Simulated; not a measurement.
GaN:
Space group P4₂/mnm (No. 136); a = 5.4685 Å, b = 5.4685 Å, c = 3.1826 Å, α = 90.00°, β = 90.00°, γ = 90.00°

```csv
atom,site,symmetry,x,y,z
Ga,4g,m.2m,0.1792,0.1792,0.5000
N,4f,m.2m,0.3172,0.3172,0.0000
```

Relaxed at zero pressure with r²SCAN in a plane-wave PAW code.

Question: The volume is raised by 3 % and shape and atoms relax at that volume. What pressure results, and how do the axes share the change?

Answer: -5.1 GPa; a 1.1 %, b 1.1 %, c 0.7 %; the energy rises by 6 meV/atom.

Question: The gap sampled on the k-mesh is 2.35 eV before. And after?

Answer: 2.17 eV.

Question: Give the new structure.

Answer: 
Space group P4₂/mnm (No. 136); a = 5.530 Å, b = 5.530 Å, c = 3.205 Å, α = 90.00°, β = 90.00°, γ = 90.00°

```tsv
atom	site	symmetry	x	y	z
Ga	4g	m.2m	0.1790	0.1790	0.5000
N	4f	m.2m	0.3177	0.3177	0.0000
```

The phase is kept; no other phase was compared at this pressure.

Space group P4_2/mnm. The start of the workflow was typed in or built on a structure type; neither database checked (COD, Materials Project) lists it. It is not the phase usual at ambient conditions (space group No. 186, 216). Symmetry was held in the r²SCAN relaxation; its stability against distortions is not shown here. Spin–orbit coupling is left out wherever it is not named.

Potentials: the earlier of the program's two PAW sets. The files were generated under PBE; for other functionals the program regenerates the frozen cores, and for LDA and PBEsol the local potential too.
